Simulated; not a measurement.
BeS (wurtzite, P6_3mc) under volume change, r²SCAN in a plane-wave PAW code, shape and atoms relaxed at each volume.

```tsv
V (Å³/atom)	E − E(relaxed) (meV/atom)	P (GPa)	gap on the k-mesh (eV)
13.151	41.1	10.92	3.70
13.585	17.4	6.74	3.85
14.018	(withheld)	(withheld)	(withheld)
14.452	0.0	0.00	4.09
14.886	3.8	-2.72	4.19
15.319	(withheld)	(withheld)	(withheld)
15.753	30.9	-7.11	4.38
```

Problem. Some entries are withheld; supply them.

Solution. 
- 14.018, E − E(relaxed) (meV/atom): 4.1
- 14.018, P (GPa): 3.13
- 14.018, gap on the k-mesh (eV): 3.97
- 15.319, E − E(relaxed) (meV/atom): 14.4
- 15.319, P (GPa): -5.07
- 15.319, gap on the k-mesh (eV): 4.29

Problem. What does a third-order Birch–Murnaghan fit give for V₀, B₀ and B′?

Solution. V₀ = 14.45 Å³/atom, B₀ = 97.1 GPa, B′ = 3.7.

Problem. How does the gap respond to pressure near equilibrium?

Solution. dE_g/d ln V ≈ 3.7 eV, so dE_g/dP = −(dE_g/d ln V)/B₀ ≈ -38 meV/GPa (for the gap sampled on this mesh).

The start of the workflow was typed in or built on a structure type; neither database checked (COD, Materials Project) lists it. COD files the formula under space group No. 216, so this cell is another polymorph or a model. Whether it is the stable phase at ambient conditions was not checked. Symmetry was held in the r²SCAN relaxation; whether a distortion lowers the energy is not shown.

Potentials: the earlier of the program's two PAW sets. The files were generated under PBE; for other functionals the program regenerates the frozen cores, and for LDA and PBEsol the local potential too.
